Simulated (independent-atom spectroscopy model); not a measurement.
**X-ray reflectivity of Zr / HfN / GaN / La / GaAs**

Simulated: specular X-ray reflectivity by Parratt recursion with Névot-Croce roughness and Henke factors; no beam divergence or background; θ is the grazing angle of incidence, not 2θ. Photon energy 10000 eV; layers from the top.

| layer | density (g/cm³) | thickness (nm) | roughness of its top (nm) |
| --- | --- | --- | --- |
| Zr | 5.9 | 3.12 | 0.98 |
| HfN | 12.97 | 40.3 | 0.37 |
| GaN | 5.29 | 25.7 | 0.87 |
| La | 5.48 | 7.04 | 0.57 |
| GaAs | 5.32 | substrate | 0.53 |

```tsv
θ (°)	log₁₀ R
0.06	-0.01
0.07	-0.01
0.08	-0.02
0.09	-0.02
0.1	-0.02
0.11	-0.02
0.12	-0.02
0.13	-0.03
0.14	-0.03
0.15	-0.03
0.16	-0.04
0.17	-0.04
0.18	-0.04
0.19	-0.05
0.2	-0.05
0.21	-0.06
0.22	-0.06
0.23	-0.07
0.24	-0.07
0.25	-0.08
0.26	-0.09
0.27	-0.10
0.28	-0.11
0.29	-0.13
0.3	-0.15
0.31	-0.17
0.32	-0.20
0.33	-0.24
0.34	-0.30
0.35	-0.38
0.36	-0.49
0.37	-0.62
0.38	-0.76
0.39	-0.91
0.4	-1.05
0.41	-1.14
0.42	-1.24
0.43	-1.41
0.44	-1.57
0.45	-1.63
0.46	-1.65
0.47	-1.74
0.48	-1.90
0.49	-2.12
0.5	-2.26
0.51	-2.24
0.52	-2.19
0.53	-2.24
0.54	-2.42
0.55	-2.73
```

The reflectivity stays below one half from 0.35° on. Away from its ends the grid shows 1 minimum deeper than 0.02 in log₁₀ R, and log₁₀ R is -2.7 at 0.55°.
